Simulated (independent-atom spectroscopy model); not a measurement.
Ion backscattering of Ta₄Ni₂C

Material: Ta₄Ni₂C, density 14.434 g/cm³ (from a DFT-relaxed cell). Simulated ion backscattering from a thin film (Rutherford cross sections with L'Ecuyer screening, mean atomic weights, no energy loss or resonances); ideal resolution, and atoms about as light as the ion give no peak.

Conditions: 2 MeV ⁷Li ions, scattering angle 160°.

| energy (keV) | assignment | relative intensity | kinematic factor | cross section (b/sr) |
| --- | --- | --- | --- | --- |
| 148 | C | 0.078 | 0.0740 | 0.0504 |
| 1255 | Ni | 7.3 | 0.6275 | 2.35 |
| 1721 | Ta | 100.0 | 0.8603 | 16.1 |
